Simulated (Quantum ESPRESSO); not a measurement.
## Electric field gradients in MgS (changed cell)

```
CELL_PARAMETERS angstrom
      0.00000     2.57836     2.65649
      2.57836     0.00000     2.65649
      2.57836     2.57836     0.00000
ATOMIC_POSITIONS crystal
  Mg 0.00000 0.00000 0.00000
  S  0.50000 0.50000 0.50000
```
The cell was made here from a computed Materials Project entry: strained by +2 % along the cube axis and by -1 % across it, atoms relaxed (PBE without dispersion, pw.x of a modified build of Quantum ESPRESSO, symmetry kept). The parent is MgS in Fm-3m; whether this form has been observed was not checked. Stability against distortions was not tested.

Principal values are ordered |Vxx| ≤ |Vyy| ≤ |Vzz|, η = (Vxx − Vyy)/Vzz, and C_Q = eQVzz/h is given by its size. Cores are frozen. Against all-electron runs on small test molecules, this scheme's |Vzz| missed by −3 % on S. Mg had no test against all-electron runs.

Quadrupole moments taken as inputs (sizes, barn, from the tables of PySCF and pymatgen): ²⁵Mg 0.199, ³³S 0.0678.

**Question.** What do the calculations give at each independent site (field gradients by a PBE PAW density (pw.x of Quantum ESPRESSO, JTH datasets) with the all-electron reconstruction of Petrilli and co-workers, 20 Ha, k-mesh 7×7×7 through Γ)?

**Answer.** 
```json
[
 {"site": "Mg (atom 1)", "site symmetry": "4/mmm", "Vzz (a.u.)": "0.055", "η_Q": "0.00", "∣C_Q∣ (MHz)": "2.57 (²⁵Mg)"},
 {"site": "S (atom 2)", "site symmetry": "4/mmm", "Vzz (a.u.)": "0.025", "η_Q": "0.00", "∣C_Q∣ (MHz)": "0.39 (³³S)"}
]
```
